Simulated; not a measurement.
RaSe, relaxed from a wurtzite start to space group P6_3/mmc (read at 0.02 Å)

Method: PBEsol, scalar-relativistic; no spin polarisation; PAW, 600 eV, Γ-centred 6×6×4 mesh, 0.05 eV Gaussian smearing; PAW files: the program's generated set soft_2.

Space group P6_3/mmc (No. 194). a = 5.762 Å, b = 5.762 Å, c = 6.778 Å, α = 90.00°, β = 90.00°, γ = 120.00°
```json
{"atom": "Ra", "site": "2c", "symmetry": "-6m2", "x": "0.6667", "y": "0.3333", "z": "0.7500"}
{"atom": "Se", "site": "2d", "symmetry": "-6m2", "x": "0.6667", "y": "0.3333", "z": "0.2500"}
```

This is a trial structure: the heavier alkaline earths' oxides and chalcogenides take the rock-salt structure.

At this volume the pressure is -1.1 GPa; it isn't quite the equilibrium of this level of theory.

The run used a cell of 4 atoms; the mesh refers to it.

```
Volume : 48.73 Å³/atom
```

Q: Estimate the band gap at this level of theory (PBEsol).

A: 1.95 eV.

Formal charges Ra²⁺, Se²⁻ balance and leave closed shells on every ion, so a band insulator is expected, and the gap is 1.95 eV.

Within 0.6 eV of the edges the projected states are 97 % Se 4p at the top of the valence band and 79 % Ra 7s at the bottom of the conduction band. Crossing the gap moves an electron from the anion's filled p shell to the metal's empty orbitals, as in polar semiconductors.

Semilocal functionals underestimate band gaps, commonly by a third or more. For elements this heavy, spin–orbit coupling would shift levels and gaps; it isn't included here.

The PBEsol single point behind this (4 atoms in its input) took 80 s on 4 threads (processor not recorded). The program was a development build.
